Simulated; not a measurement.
## Property card for ZnS

ZnS:
```
ZnS
1.0
    0.00000     2.53897     2.53897
    2.53897     0.00000     2.53897
    2.53897     2.53897     0.00000
Zn S
1 1
Cartesian
  0.00000   0.00000   0.00000
  2.53897   2.53897   2.53897
```

Space group Fm-3m (No. 225), rock salt; conventional cell a = b = c = 5.0779 Å, α = β = γ = 90.00°.

Method: DFT-HSE06 with PAW potentials. The cell and atoms are relaxed at this level. Other levels are named where they apply.

### Cell and energy

| Quantity | Value |
|---|---|
| Volume per atom | 16.37 Å³ |
| Density | 4.94 g/cm³ |

### Electronic structure

| Item | Result |
|---|---|
| Band gap | 0.72 eV (indirect) |
| Valence-band maximum | on the K–Γ line, 50 % of the way from K |
| Conduction-band minimum | at X (3 equivalent valleys) |
| Smallest direct gap on the standard path | 3.41 eV |

### Mechanics

| Item | Value |
|---|---|
| Bulk modulus (Birch–Murnaghan fit) | 95.3 GPa |
| Pressure derivative B′ | 4.4 |

### Charges

| Property | Value |
|---|---|
| Bader charges | Zn +1.07, S -1.07 e |

This is a known high-pressure phase of the composition, computed here at zero pressure and temperature. The HSE06 relaxation kept the symmetry of its start; its stability against distortions is not shown here. The hybrid was solved on a coarse mesh, the path and, where they were found, the r²SCAN edge points; its band edges are the extreme levels among these.

Potentials: the later of the program's two PAW sets.
